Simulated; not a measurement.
**EuMn in the CsCl-type structure**

Computed with an electronic-structure code (plane waves, PAW, 420 eV cutoff): PBE+U (U_eff = 6 eV on Eu 4f), scalar-relativistic, collinear spin, 8×8×8 k-mesh, Gaussian smearing of 0.05 eV. The datasets are the program's generated set soft_2.

```yaml
crystal:
  lattice:
    - [3.75956, 0.00000, 0.00000]
    - [0.00000, 3.75956, 0.00000]
    - [0.00000, 0.00000, 3.75956]
  atoms:
    - { symbol: Eu, position: [0.00000, 0.00000, 0.00000] }
    - { symbol: Mn, position: [0.50000, 0.50000, 0.50000] }
```

The start was a prototype's sites filled with these elements, not a measured cell.

Magnetic state: ferrimagnetic, site spin moments Eu 7.07; Mn -3.96 μB.

Task: Which orbitals carry the states at the Fermi level, and how many states are there?

Result: Within 0.1 eV of it: Mn 3d 46 %, Eu 5d 42 % (shares among the projected shells). The density of states at the Fermi level is about 2.1 states/eV per cell, averaged over 0.3 eV.

Density of states (tetrahedra, averaged over 0.4 eV; states/eV per cell of 2 atoms; energy in eV from the Fermi level; projections on Löwdin-orthogonalised atomic orbitals, summed over sites):

| E | total | Eu 4f up | Mn 3d down | Mn 3d up | Eu 5d up | Eu 5d down |
| --- | --- | --- | --- | --- | --- | --- |
| -5.25 | 0.0 | 0.0 | 0.0 | 0.0 | 0.0 | 0.0 |
| -4.85 | 0.1 | 0.0 | 0.0 | 0.0 | 0.0 | 0.0 |
| -4.45 | 0.2 | 0.0 | 0.0 | 0.0 | 0.0 | 0.0 |
| -4.05 | 0.3 | 0.0 | 0.0 | 0.0 | 0.0 | 0.0 |
| -3.65 | 0.4 | 0.0 | 0.0 | 0.0 | 0.0 | 0.0 |
| -3.25 | 1.2 | 0.0 | 0.5 | 0.0 | 0.1 | 0.2 |
| -2.85 | 6.6 | 0.0 | 5.6 | 0.0 | 0.1 | 0.4 |
| -2.45 | 7.9 | 2.0 | 4.7 | 0.1 | 0.4 | 0.2 |
| -2.05 | 16.7 | 14.9 | 0.8 | 0.1 | 0.3 | 0.1 |
| -1.65 | 1.2 | 0.1 | 0.2 | 0.0 | 0.2 | 0.2 |
| -1.25 | 1.5 | 0.1 | 0.2 | 0.2 | 0.4 | 0.2 |
| -0.85 | 1.4 | 0.1 | 0.0 | 0.5 | 0.6 | 0.1 |
| -0.45 | 1.4 | 0.1 | 0.0 | 0.4 | 0.7 | 0.1 |
| -0.05 | 2.0 | 0.1 | 0.0 | 0.8 | 0.6 | 0.3 |
| 0.35 | 3.2 | 0.0 | 0.0 | 1.7 | 0.5 | 0.5 |
| 0.75 | 4.5 | 0.0 | 0.0 | 2.8 | 0.6 | 0.4 |
| 1.15 | 1.7 | 0.0 | 0.0 | 1.1 | 0.1 | 0.3 |
| 1.55 | 2.9 | 0.0 | 0.0 | 1.8 | 0.3 | 0.4 |
| 1.95 | 2.3 | 0.0 | 0.0 | 0.9 | 0.6 | 0.5 |
| 2.35 | 2.4 | 0.0 | 0.0 | 0.6 | 0.7 | 0.8 |
| 2.75 | 1.3 | 0.0 | 0.0 | 0.2 | 0.7 | 0.2 |
| 3.15 | 2.3 | 0.0 | 0.0 | 0.2 | 0.6 | 1.0 |
| 3.55 | 2.1 | 0.0 | 0.0 | 0.2 | 0.6 | 0.8 |
| 3.95 | 1.7 | 0.0 | 0.0 | 0.1 | 0.4 | 0.7 |
| 4.35 | 1.4 | 0.0 | 0.0 | 0.1 | 0.4 | 0.4 |
| 4.75 | 1.9 | 0.0 | 0.0 | 0.2 | 0.9 | 0.3 |
| 5.15 | 2.2 | 0.0 | 0.0 | 0.1 | 0.8 | 0.8 |
| 5.55 | 1.1 | 0.0 | 0.0 | 0.0 | 0.2 | 0.6 |
| 5.95 | 0.8 | 0.0 | 0.0 | 0.0 | 0.1 | 0.3 |

Open d and f shells can converge to several self-consistent states; this is the one that the run reached. Spin–orbit coupling, which matters for such heavy elements, is left out. Site moments are of spin, integrated over atomic spheres.

The run behind this (2 atoms in its input, 2 SCF iterations) needed 15 s on 2 threads of Arm Neoverse V2, with a peak memory of 0.51 GiB. The command was `dft run input.yaml --threads 2 --pin off --max-ram 2662MiB --backend cpu --events-out ev --progress --plain --runs-dir out`. The host was shared with other jobs. The program was a development build.
